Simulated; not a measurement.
With PBEsol (plane waves, PAW), FeBiO3 in the trigonal phase (R-3; Bi on 6c, Fe on 3a, Fe on 3b, O on 18f) relaxes to a = 5.569 Å, c = 13.409 Å. Fe on 3a has 6 nearest neighbours from 2.02 Å (octahedral); Fe on 3b has 6 nearest neighbours from 2.00 Å (octahedral). Against the elements it lies at -1.18 eV/atom, with no fitted shifts.

The Kohn–Sham gap is 0.18 eV (indirect). The valence maximum lies at L and the conduction minimum at T. The electron mass is 1.1 mₑ (isotropic). The magnetic state found is antiferromagnetic.

The bulk modulus is 109 GPa. Perturbation theory gives ε∞ = 15.3 (xx = yy), 13.5 (zz). Born charges are Bi +4.85, Fe +5.08 to +5.52, O -3.38 e.

The start of the workflow was typed in or built on a structure type; neither database checked (COD, Materials Project) lists it. It is not the phase usual at ambient conditions (space group No. 161). Symmetry was held in the PBEsol relaxation, as lowered by the spin order; whether a distortion lowers the energy is not shown. Magnetic state: antiferromagnetic, chosen from 5 collinear starts compared on coarse meshes (ties went to the first, and starts can fall back to one state), not a proven ground state. No Hubbard U is applied. The references are the lowest solids computed at this level, not always the standard phases (solids in place of the gases). Scalar-relativistic: spin–orbit coupling is off unless named, which matters more the heavier the elements.

Potentials: the earlier of the program's two PAW sets. The files were generated under PBE; for other functionals the program regenerates the frozen cores, and for LDA and PBEsol the local potential too.
